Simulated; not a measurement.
Values for one crystal, relaxed and computed with plane-wave PAW r²SCAN; other levels are named.

```yaml
volume_per_atom: 13.26 Å³
electronic_character: metallic (no gap)
Gap with spin–orbit coupling: none (metallic)
Formation energy from the elements (no fitted shifts): -0.72 eV/atom
hill_bulk_and_shear_moduli: 221 and 118 GPa
Pressure derivative B′: 4.3
Elastic constants (relaxed ions, GPa): C11 = 348, C12 = 158, C44 = 136
```

### Question
Which of these materials gives this?
(A) AlRu, CsCl type
(B) AlAg, Cmcm (Ag on 4c, Al on 4c)
(C) AlIr, rock salt
(D) AlNi, Fd-3m (Ni on 8b, Al on 8a)

### Answer
A, AlRu, CsCl type

Space group Pm-3m (CsCl type). The cell was relaxed with r²SCAN under the symmetry of its start. The run is not spin-polarised. As this level gives no gap, shear constants depend on the k-mesh and smearing (Fermi–Dirac, 0.1 eV here). The references are the lowest solids computed at this level, not always the standard phases. Scalar-relativistic: spin–orbit coupling is off unless named, which matters more the heavier the elements.

Potentials: the earlier of the program's two PAW sets. The files were generated under PBE; for other functionals the program regenerates the frozen cores, and for LDA and PBEsol the local potential too.
